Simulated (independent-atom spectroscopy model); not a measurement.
Simulated primary fluorescence of a thick homogeneous sample (Sherman equation, xraylib cascade cross sections); no secondary enhancement or detector response. Only a fixed set of main lines is modelled (Kα, Kβ; from Sc Lℓ, Lη, Lα, Lβ1-4,6,15, Lγ1-3; from Gd Mα and Mβ, which are rough), and Siegbahn partners within 80 eV are merged at their weighted mean. Lines under 1 keV or 0.3 % are left out. Conditions: 17.479 keV photons, incidence 30°, take-off 60° from the surface.

Question: Which composition gives this spectrum?

```csv
energy (keV),relative intensity
5.031,8.9
5.489,6.2
5.497,1.3
5.593,2.0
5.851,1.9
6.327,0.87
6.610,0.57
6.925,100.0
7.649,16.2
```

A. Pr₅Co₁₉
B. PrCo₅
C. Pr₂Co₇
D. Pr₃Co

Answer: B. Assignments: 5.031 Pr Lα1,2, 5.489 Pr Lβ1, 5.497 Pr Lβ4, 5.593 Pr Lβ3, 5.851 Pr Lβ2,15, 6.327 Pr Lγ1, 6.610 Pr Lγ2,3, 6.925 Co Kα1,2, 7.649 Co Kβ1,3. In a thick sample the intensity ratios also depend on absorption in the matrix, so the composition follows only by matching a full calculation.
